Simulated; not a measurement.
BaCu4As2:
```
BaCu4As2
1.0
    2.04849     1.18270     8.06937
   -2.04849     1.18270     8.06937
    0.00000    -2.36539     8.06937
Cu Ba As
4 1 2
Direct
  0.14412   0.14412   0.14412
  0.85588   0.85588   0.85588
  0.44452   0.44452   0.44452
  0.55548   0.55548   0.55548
  0.00000   0.00000   0.00000
  0.24326   0.24326   0.24326
  0.75674   0.75674   0.75674
```

Relaxed with LDA. Special points in fractions of this cell's reciprocal vectors: Γ (0.000, 0.000, 0.000); T (0.500, 0.500, 0.500); H2 (0.819, 0.181, 0.500); H0 (0.500, -0.181, 0.181); L (0.500, 0.000, 0.000); S0 (0.340, -0.340, 0.000); S2 (0.660, 0.000, 0.340); F (0.500, 0.000, 0.500).

**Question.** List the band energies nearest the Fermi level at these points for plane-wave PAW LDA.

**Answer.** In eV from the Fermi level; about four levels below and three above (degenerate sets whole), none deeper than 8.9 eV; points with the same levels are listed once.

| k | below | above |
|---|---|---|
| Γ | -2.55 -2.55 -2.42 -2.42 -0.69 | 0.03 0.03 0.26 |
| T | -2.55 -2.55 -2.42 -2.42 -1.49 | 0.09 0.09 0.58 0.58 |
| H2 | -2.15 -1.91 -1.33 -1.32 | 0.04 2.56 2.89 |
| L | -2.29 -1.95 -1.86 -0.26 | 0.52 1.47 2.08 |
| S0 | -2.17 -1.92 -1.40 -1.25 | 0.04 2.67 2.77 |
| F | -2.16 -1.48 -0.64 -0.62 | 1.51 1.93 4.35 |

Space group R-3m. The workflow started from an entry of the Crystallography Open Database (COD). Its standing as an ambient phase is unchecked. The LDA relaxation kept the symmetry of its start; whether a distortion lowers the energy is not shown. No spin polarisation was allowed. Spin–orbit coupling is left out wherever it is not named.

Potentials: the later of the program's two PAW sets.
